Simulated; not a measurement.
This run works on a generated trial structure, not on a known crystal.

Input and command of a plane-wave DFT calculation:

```yaml
crystal:
  lattice:
    - [6.7520110742, 0.0, 0.0]
    - [-3.3760055371, 5.8474131169, 0.0]
    - [0.0, 0.0, 5.2282772632]
  atoms:
    - { symbol: Sm, position: [0.6666666667, 0.3333333333, 0.25] }
    - { symbol: Sm, position: [0.3333333333, 0.6666666667, 0.75] }
    - { symbol: In, position: [0.1590601351, 0.3181202703, 0.25] }
    - { symbol: In, position: [0.6818797297, 0.8409398649, 0.25] }
    - { symbol: In, position: [0.1590601351, 0.8409398649, 0.25] }
    - { symbol: In, position: [0.8409398649, 0.1590601351, 0.75] }
    - { symbol: In, position: [0.3181202703, 0.1590601351, 0.75] }
    - { symbol: In, position: [0.8409398649, 0.6818797297, 0.75] }
basis:
  ecutwfc: 690
kpoints:
  mp_grid: { grid: [6, 6, 6] }
hamiltonian:
  xc: pbe
  pseudopotentials:
    kind: paw
    paw: { Sm: "pseudopotentials/pbe/nc/lanthanide_3plus/Sm.nc.paw" }
scf:
  occupations: { method: gaussian, width: 0.1 }
  n_extra_bands: 20
output:
  forces: true
  stress: true
  eigenvalues: true
  populations: true
  dos: { projected: true, de: 0.02, nscf_kmesh: { grid: [8, 8, 8] } }
  bader: false
  write_density: true
  write_potential: true
  elf: true
  volumetric_format: npy
```

```bash
dft run input.yaml --threads 1 --pin off --max-ram 2816MiB --backend cpu --events-out ev --progress --plain --runs-dir out
```

Processor: Arm Neoverse V1, 1 thread, on a host shared with other jobs.

Task: Estimate time, memory and problem size.

Result: About 3 min, peak memory 1.2 GiB. It solves 70 bands at 28 k points (after reduction by symmetry) with about 8501 plane waves, in 9 SCF iterations.

With its 4f electrons in the core of a norm-conserving potential, the lanthanide is trivalent by construction, without f bands, f moments or other valences.
